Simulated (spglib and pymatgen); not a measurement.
A powder of Ca4Sb2O is tetragonal.

Simulated powder pattern, Cu Kα1, λ = 1.54056 Å (kinematic, ideal powder, no thermal factors, no anomalous dispersion; the 18 strongest lines at most, above 1 %, up to 2θ = 90°):

| 2θ (°) | I/Imax (%) |
|---|---|
| 19.64 | 31 |
| 21.79 | 20 |
| 25.03 | 41 |
| 26.80 | 58 |
| 28.99 | 32 |
| 32.94 | 24 |
| 33.42 | 18 |
| 34.80 | 100 |
| 38.27 | 60 |
| 43.33 | 14 |
| 44.47 | 13 |
| 46.27 | 16 |
| 51.37 | 25 |
| 55.23 | 19 |
| 59.17 | 12 |
| 63.52 | 13 |
| 66.96 | 28 |
| 78.99 | 12 |

Problem. Index the lines and give the lattice centring and cell parameters.

Solution. Centring I, a = b = 4.700 Å, c = 16.300 Å, α = β = γ = 90.00°. Lines: 19.64° (101), 21.79° (004), 25.03° (103), 26.80° (110), 28.99° (112), 32.94° (006), 33.42° (105), 34.80° (114), 38.27° (200), 43.33° (107), 44.47° (204), 46.27° (213), 51.37° (206), 55.23° (220), 59.17° (217), 63.52° (1 1 10), 66.96° (314), 78.99° (2 1 11). The structure behind the pattern has space group I4/mmm (No. 139); the lines alone need not fix it.

The structure is the DFT-relaxed one (GGA, GGA+U or r2SCAN) of Materials Project entry mp-13660. Worked out with spglib and pymatgen to 0.01 Å.
